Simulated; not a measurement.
Co2Li5Nb5O18 in space group P3 (No. 143; Pearson symbol hP30), the unnamed program at the r²SCAN level (PAW), all energies at zero smearing, with the estimated change up to a 700 eV cutoff added, with one set of potentials and settings (totals compare only within such a set). Cell of 30 atoms (2 Co, 5 Li, 5 Nb, 18 O): -44368.569 eV.

```tsv
element	reference phase	E (eV/atom)
Co	Fm-3m, 1 atoms in the cell, spin-polarised	-5131.5584
Li	Fm-3m, 1 atoms in the cell	-205.1371
Nb	Im-3m, 1 atoms in the cell	-4563.6321
O	C2/m, 4 atoms in the cell, spin-polarised	-566.0281
```

Formation energy per atom, worked out: (-44368.569 − 2×(-5131.5584) − 5×(-205.1371) − 5×(-4563.6321) − 18×(-566.0281))/30 = -2.437 eV/atom (-235 kJ per mol of atoms), at 0 K, without zero-point energy or fitted corrections.

The start of the workflow was typed in or built on a structure type; neither database checked (COD, Materials Project) lists it. Its standing as an ambient phase is unchecked. The cell was relaxed with r²SCAN under the symmetry of its start; its stability against distortions is not shown here. Magnetic state: ferromagnetic, chosen from 2 collinear starts compared on coarse meshes (ties went to the first, and starts can fall back to one state), not a proven ground state. Other orbital occupations within this spin state were not tried. No Hubbard U is applied. The references are the lowest solids computed at this level, not always the standard phases (solids in place of the gases).

Potentials: the later of the program's two PAW sets.
